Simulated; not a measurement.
An input for a plane-wave PAW code:

```yaml
crystal:
  lattice:
    - [4.8841349679, 0.0, 0.0]
    - [-2.4420674839, 4.2297849577, 0.0]
    - [0.0, 0.0, 5.6801479012]
  atoms:
    - { symbol: Cm, position: [0.6666666667, 0.3333333333, 0.0626], spin: 7.33 }
    - { symbol: Cm, position: [0.3333333333, 0.6666666667, 0.5626], spin: 7.33 }
    - { symbol: P, position: [0.6666666667, 0.3333333333, 0.5626] }
    - { symbol: P, position: [0.3333333333, 0.6666666667, 0.0626] }
basis:
  ecutwfc: 420
  ecutrho_ratio: 4
kpoints:
  mp_grid: { grid: [8, 8, 6] }
hamiltonian:
  xc: pbesol
scf:
  occupations: { method: gaussian, width: 0.05 }
output:
  forces: true
  stress: true
  eigenvalues: true
  populations: true
magnetization:
  spin_polarized: true
relax:
  f_tol: 0.01
  max_steps: 40
  cell: { stress_tol: 0.1, fix: [volume] }
```

This is a trial structure: such lanthanide and actinide compounds mostly take the rock-salt structure.

**Question.** What will the run give?

**Answer.** Energy lowered by 0.1 meV/atom, pressure -2.6 GPa, gap on the mesh zero (metallic), site spin moments Cm 6.64; P -0.07 μB (PBEsol, scalar-relativistic).

Output, machine lines left out:

```
Pseudopotentials: kind: paw
Pseudopotential: Cm, paw, valence charge 18, recommended cutoff 420 eV (normal), Cm.paw
Pseudopotential: P, paw, valence charge 5, recommended cutoff 420 eV (normal), P.paw
Crystal: 4 atoms, lattice volume = 117.345 Å³
Basis set: ecut = 420 eV, 2305 PW (Γ), exchange–correlation on 72×72×80 points (8 copies of the dense FFT grid, shifted against one another)
Bands: 37, of which v1, the nominal top of the filled ones, is band 23 counted from 1 (22 counted from 0)
Symmetry: 24 space group operations
Space group: P63/mmc (ITA 194), of the structure as read, at distance tolerance 4.9e-5 Å
Magnetic group: BNS 194.263 (UNI 1493), of the structure as read, at distance tolerance 4.9e-5 Å
k-points: 40 of 384
Initial density: superposition of atomic densities (chi_scale 0.1, normalization cell, long waves kept (reshape's long-wave potential 0.00 eV rms))
Starting moments: Σ|m| = 14.66 μB on 2 of 4 sites
Initial wavefunctions: pseudopotential atomic-orbital guess
Functional: x = pbesol(κ = 0.804, μ = 0.12346), c = pbesol(β = 0.046)
```

SCF trace (energy estimate counted from the last row; the run made several SCF loops, for ionic steps, more bands or searches for a lower state, numbered loop.iteration):
```
iteration   ΔE (eV)  density residual (eV)  M (μB)
      1.1    -0.471                 1.75e0  14.000
      1.2    -0.287                 1.12e0  14.000
      1.3  -3.7e-03                6.30e-2  14.000
      1.4   3.5e-03                4.85e-3  14.000
      1.5   1.7e-03                1.61e-3  14.000
      1.6   5.5e-04                3.80e-4  14.000
      1.7   5.0e-04                7.49e-6  14.000
      1.8   4.8e-04                1.82e-6  14.000
      1.9   4.8e-04                7.11e-8  14.000
     1.10   4.8e-04                5.73e-9  14.000
      2.1   1.5e-04                3.80e-4  14.000
      2.2   1.3e-04                8.01e-5  14.000
      2.3   1.4e-04                1.27e-6  14.000
        …         …                      …       …
      4.1   1.0e-06                8.11e-9  14.000
      4.2     0.000                2.08e-9  14.000
      4.3     0.000               3.16e-10  14.000
      4.4     0.000               1.36e-10  14.000
```

```
SCF converged after 4 iterations
Magnetization: 14.0000 μB (30.0000 up, 16.0000 down)
Absolute magnetization: 14.3281 μB (∫|ρ↑−ρ↓|, with the PAW one-centre terms)
Per-site moments (μB) at R_I (Å): [(6.64428, 1.16173), (6.64428, 1.16173), (-0.07362, 1.16173), (-0.07362, 1.16173)]
Free energy (F): -33472.102154 eV
E sigma→0 (E₀):  -33472.102025 eV
Entropy (-TS):   -0.000258 eV (-0.065 meV/atom)
Fermi energy:    9.218757 eV
--- Forces (eV/Å), atoms counted from 1 ---
  atom   1  Cm     0.00000000     0.00000000     0.00000000
  atom   2  Cm     0.00000000     0.00000000     0.00000000
  atom   3  P      0.00000000     0.00000000     0.00000000
  atom   4  P      0.00000000     0.00000000     0.00000000
--- Stress (GPa, compression-positive) ---
       -2.556247       0.000000       0.000000
        0.000000      -2.556247       0.000000
        0.000000       0.000000      -2.558947
  P = ⅓ Tr σ = -2.5571 GPa (-25.571 kbar)
--- Band table (eV; the first three rows and the last of 80) ---
  k-point 0 ↑: bands = ["-42.3254", "-42.3147", "-12.4060", "-12.3355", "-12.3355", "-12.2162", "-12.2162", "-12.1002", "-0.9861", "-0.0530", "6.1392", "6.1829", "6.1829", "6.4756", "6.4756", "6.5097", "6.5384", "6.5384", "6.5547", "6.5547", "6.5658", "6.5749", "6.6006", "6.6285", "7.2121", "7.2121", "7.6188", "7.6310", "7.6310", "10.2008", "10.2008", "10.3923", "10.6969", "12.1289", "12.3503", "13.0776", "13.0776"]
  k-point 1 ↑: bands = ["-42.3247", "-42.3154", "-12.3909", "-12.3275", "-12.3275", "-12.2242", "-12.2242", "-12.1267", "-0.8391", "-0.0045", "6.0833", "6.2181", "6.2181", "6.4884", "6.4884", "6.5219", "6.5431", "6.5431", "6.5665", "6.5665", "6.5681", "6.5913", "6.5983", "6.6307", "7.0987", "7.1159", "7.1159", "7.4576", "7.4576", "9.1249", "10.5960", "10.5960", "10.8713", "12.7284", "13.2725", "13.2725", "13.7098"]
  k-point 2 ↑: bands = ["-42.3227", "-42.3173", "-12.3460", "-12.3057", "-12.3057", "-12.2460", "-12.2460", "-12.1942", "-0.4722", "0.0469", "5.9352", "6.2231", "6.3192", "6.3192", "6.4916", "6.4916", "6.5477", "6.5614", "6.5614", "6.5745", "6.5919", "6.5930", "6.6264", "6.6264", "6.7883", "6.9118", "6.9118", "7.1404", "7.1404", "7.8171", "11.2506", "11.5429", "11.5429", "12.5172", "13.4712", "13.4712", "15.0067"]
  k-point 39 ↓: bands = ["-38.6441", "-38.6441", "-9.9066", "-9.9066", "-9.6648", "-9.6648", "-9.4430", "-9.4430", "0.7027", "0.7027", "5.6037", "5.6037", "7.4954", "7.4954", "7.7607", "7.7607", "10.1483", "10.1483", "10.1921", "10.1921", "10.2390", "10.2390", "10.2793", "10.2793", "10.4256", "10.4256", "10.5163", "10.5163", "10.6034", "10.6034", "11.3965", "11.3965", "13.7429", "13.7429", "14.3354", "14.3354", "15.0972"]
--- Relaxed structure (3 steps of the walk, 3 accepted, 1 SCFs on fresh bases) ---
  F+E_penalty+E_count = -33472.10215425 eV   max|allowed force component| = 7.401e-17 eV/Å   (the final SCF, on the basis selected at the relaxed cell)
  cell:  # Å, volume = 117.3453 Å³
    - [4.87800, 0.00000, 0.0]
    - [-2.43900, 4.22447, 0.0]
    - [0.0, 0.0, 5.69445]
  atoms:
    - { symbol: Cm, position: [0.66667, 0.33333, 0.06260] }
    - { symbol: Cm, position: [0.33333, 0.66667, 0.56260] }
    - { symbol: P, position: [0.66667, 0.33333, 0.56260] }
    - { symbol: P, position: [0.33333, 0.66667, 0.06260] }
--- Löwdin populations: 4 sites ---
  site symbol       q [e]    m [muB]
     0     Cm     17.6884     7.1214
     1     Cm     17.6884     7.1214
     2      P      5.2659    -0.1343
     3      P      5.2659    -0.1343
```

Total energies depend on the potentials used, so only differences within one code and one set of settings carry meaning.

Without a U the 5f levels of Cm lie too near the Fermi level, so their share of the states there, and what hangs on it, is overstated. Scalar-relativistic only: spin–orbit splittings of the heavy atoms' levels are missing. Site moments are of spin, integrated over atomic spheres. No antiparallel order was tried.

Timing: of two timed runs behind this (inputs of 4 atoms), the shorter took 43 s of wall time and the longer 48 s, on 4 threads (processor not recorded). Of these: PBEsol fixed-volume relaxation, 43 s. The program was a development build.
